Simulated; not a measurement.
BP (zinc blende, F-43m) at seven volumes, DFT-r²SCAN with PAW potentials, scaled uniformly. One row is withheld.

| V (Å³/atom) | P (GPa) | gap on the k-mesh (eV) |
|---|---|---|
| 10.621 | 19.03 | 1.29 |
| 10.971 | 11.76 | 1.33 |
| 11.321 | 5.45 | 1.37 |
| 11.671 | -0.01 | 1.42 |
| 12.021 | ? | ? |
| 12.371 | -8.85 | 1.49 |
| 12.722 | -12.41 | 1.53 |

Question: Fit the shown pressures and predict the withheld one.

Answer: P = (3/2)B₀(x^(7/2) − x^(5/2))[1 + (3/4)(B′ − 4)(x − 1)] with x = (V₀/V)^(2/3). Least squares on the six rows gives V₀ = 11.671 Å³/atom, B₀ = 169 GPa, B′ = 3.76. At V = 12.021, x = 0.9805 and P = -4.72 GPa. The run itself gave -4.75 GPa.

Question: Do the same for the gap.

Answer: A parabola in y = ln(V/V₀) gives E_g = 1.41 + (1.3)y + (0)y² eV; at y = 0.0295 that is 1.45 eV. The run gave 1.45 eV.

The cell was relaxed with r²SCAN under the symmetry of its start.

Potentials: the later of the program's two PAW sets.
